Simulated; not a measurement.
Q: LaBi (rock salt, Fm-3m) is relaxed with LDA (plane waves, PAW). What lattice parameters of the conventional cell result?

A: a = 6.502 Å.

The first step of the workflow began from a Materials Project structure, measured or hypothetical; the Crystallography Open Database files this formula in space group No. 225, but the cells were not matched. Its standing as an ambient phase is unchecked. The cell was relaxed with LDA under the symmetry of its start; of distortions, only those at the zone centre were tested. Spin–orbit coupling is left out wherever it is not named.

Potentials: the later of the program's two PAW sets.
